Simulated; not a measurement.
## Calculated with an electronic-structure code: YPb₃, settings compared

Run with:

```bash
dft run input.yaml --threads 1 --pin off --max-ram 2560MiB --backend cpu --events-out ev --progress --plain --runs-dir out
```

The input file (plane waves):

```yaml
crystal:
  lattice:
    - [4.865125, 0.0, 0.0]
    - [0.0, 4.865125, 0.0]
    - [0.0, 0.0, 4.865125]
  atoms:
    - { symbol: Pb, position: [0.0, 0.5, 0.5] }
    - { symbol: Pb, position: [0.5, 0.0, 0.5] }
    - { symbol: Pb, position: [0.5, 0.5, 0.0] }
    - { symbol: "Y", position: [0.0, 0.0, 0.0] }
  symmetry: { tolerance: 0.0003 }
kpoints:
  mp_grid: { grid: [4, 4, 4], shift: [0, 0, 0] }
magnetization:
  spin_polarized: false
scf:
  occupations: { method: fermi_dirac, width: 0.0901 }
hamiltonian:
  pseudopotentials: { kind: paw }
  xc: pbesol
basis:
  ecutwfc: 420
output:
  forces: true
  stress: true
  eigenvalues: true
```

Origin of the cell: a known structure type with other elements, at an estimated volume, so it need not be a known compound.

Output of this run (shortened):

```
SCF iter   1: F=—  HF=-39061.225525 eV  Δρ=3.03e-3  dr2=1.52e-2
SCF iter   2: F=—  HF=-39061.224540 eV  Δρ=1.71e-3  dr2=5.18e-3
SCF iter   3: F=—  HF=-39061.223187 eV  Δρ=2.11e-4  dr2=4.43e-5
SCF iter   4: F=—  HF=-39061.223210 eV  Δρ=6.44e-5  dr2=1.01e-5
SCF iter   5: F=—  HF=-39061.223208 eV  Δρ=1.77e-5  dr2=1.04e-6
SCF iter   6: F=-39061.223207 eV  HF=-39061.223207 eV  Δρ=5.40e-6  dr2=6.87e-8
SCF 1 converged in 6 iterations: F = -39061.223207 eV  dr2 = 6.87e-8
SCF converged after 6 iterations
Free energy (F): -39061.223207 eV
Harris-Foulkes:  -39061.223207 eV  (|F-HF|=2.84e-8)
Internal energy: -39061.165899 eV  (E = F + TS)
E sigma→0 (E₀):  -39061.194553 eV
Entropy (-TS):   -0.057308 eV (-14.327 meV/atom)
Fermi energy:    11.568566 eV
--- Per-component energies (eV) ---
  E_band       = -190.158996
  E_kinetic    = 1175.683705
  E_local      = -3558.055900  (includes V_loc(G=0)·N_el)
  E_nonlocal   = 1106.139915
  E_hartree    = 1375.454962
  E_xc         = -828.992490
  E_vxc        = -597.116389  (∫ρ·V_xc dr)
  E_paw        = -33544.395293  (= ΣΔE_a)
  E_vpaw       = -1067.725997  (= ΣTr[D̂ρ^β])
  E_aug_tail   = 0.000130  (compensation charges beyond the density's cutoff)
  E_ewald      = -4787.336050
  E_core_change = 0.335123  (= ΣΔE_core)
  E_smearing   = -0.057308  (= −TS)
  Σ components = -39061.223207   (vs F -39061.223207, Δ=0.00e0)
--- Forces (eV/Å), atoms counted from 1 ---
  atom   1  Pb     0.000000     0.000000    -0.000000
  atom   2  Pb     0.000000    -0.000000    -0.000000
  atom   3  Pb     0.000000    -0.000000    -0.000000
  atom   4  Y     -0.000000    -0.000000    -0.000000
  max |Σ_I F_I| component: 0.0 eV/Å
--- Stress (GPa, compression-positive) ---
       -1.544961       0.000000      -0.000000
       -0.000000      -1.544961       0.000000
        0.000000       0.000000      -1.544961
  P = ⅓ Tr σ = -1.5450 GPa (-15.450 kbar)
```

The same input was run again with these changes:

1. `kpoints.mp_grid.shift` [0, 0, 0] → [0.5, 0.5, 0.5]
2. `scf.mixing.preconditioner` default → kerker
3. `scf.mixing.preconditioner` default → kerker
4. `basis.ecutrho_ratio` default → 4; `scf.mixing.preconditioner` default → kerker; typed moments: none

```tsv
run	end	SCF iterations	P (GPa)	max force component (eV/Å)	gap on mesh (eV)	moment (μB)	ΔE(σ→0) (meV/atom)
base	converged	6	-1.54	0.000	none	–	0
1	converged	6	-1.96	0.000	none	–	-23.52
2	converged	6	-1.54	0.000	none	–	0.00
3	converged	6	-1.54	0.000	none	–	0.00
4	converged	6	-1.54	0.000	none	–	0.00
```

Energies are compared only where functional, datasets, charge and starting cell are the same.

Caveats of the base run: no moments, though an odd count or open d shells may carry them; no spin-orbit coupling, though heavy elements are present; the k mesh is coarse if the cell is a metal.

Time of the base run: 3.1 s of wall time on 1 CPU thread(s) of a shared host, from the program's own first density.
